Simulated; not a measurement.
Ca₃AsN (anti-perovskite)

```
Ca3AsN
1.0
    4.73856     0.00000     0.00000
    0.00000     4.73856     0.00000
    0.00000     0.00000     4.73856
Ca As N
3 1 1
Direct
  0.50000   0.50000   0.00000
  0.00000   0.50000   0.50000
  0.50000   0.00000   0.50000
  0.00000   0.00000   0.00000
  0.50000   0.50000   0.50000
```

The slice is a {100} plane (indices of the conventional cell) through the point (0.500, 0.500, 0.000) (fractional), which is the map's origin (u = v = 0), spanned by u = [100] and v = [010] in vectors of this cell: u (4.74 Å) and v (4.74 Å, at 90° to u). It covers one period; positions are fractions (u, v).

All values below come from r2SCAN (plane waves to 500 eV, PAW, scalar-relativistic). k mesh 7×7×7. These are valence fields of a PAW run, semicore shells included where kept as valence: close to a nucleus they are smooth pseudo fields. Ca3AsN was relaxed with its symmetry unable to fall. This structure of Ca3AsN comes from the Materials Project and wasn't matched to a measured cell, so whether it has been observed is unchecked.

Problem. Predict the map of the electron localisation function (ELF) on the slice.

Solution. 
```
|xx@@+   .:::.   +@@x|
|x@@%-  :=====:  -%@@|
|@@%=  .+*###*+.  =%@|
|*+-  .+#%%%%%#+.  -+|
|    .+#%%%%%%%#+.   |
|   .+#%%%###%%%#+.  |
|  :+#%%%##*##%%%#+: |
| .=*%%%#*=x=*#%%%*=.|
|.:=#%%##=xxx=##%%#=:|
|.:=#%%#*xxxxx*#%%#=:|
|.:=#%%##=xxx=##%%#=:|
| .=*%%%#*=x=*#%%%*=.|
|  :+#%%%##*##%%%#+: |
|   .+#%%%###%%%#+.  |
|    .+#%%%%%%%#+.   |
|*+-  .+#%%%%%#+.  -+|
|@@%=  .+*###*+.  =%@|
|x@@%-  :=====:  -%@@|
|xx@@+   .:::.   +@@x|
|xxx@*    ...    *@xx|
```
Scale: ten equal steps from 0.02 (start of ' ') to 0.86 (end of '@'), in the order ' .:-=+*#%@'. Values: electron localisation function (ELF). The map has 20 points along u (one character each, u = 0 at the left) and 20 along v (v = 0 in the bottom row). Points within 0.5 Å of a nucleus are blanked (x), as the pseudised field means little there.
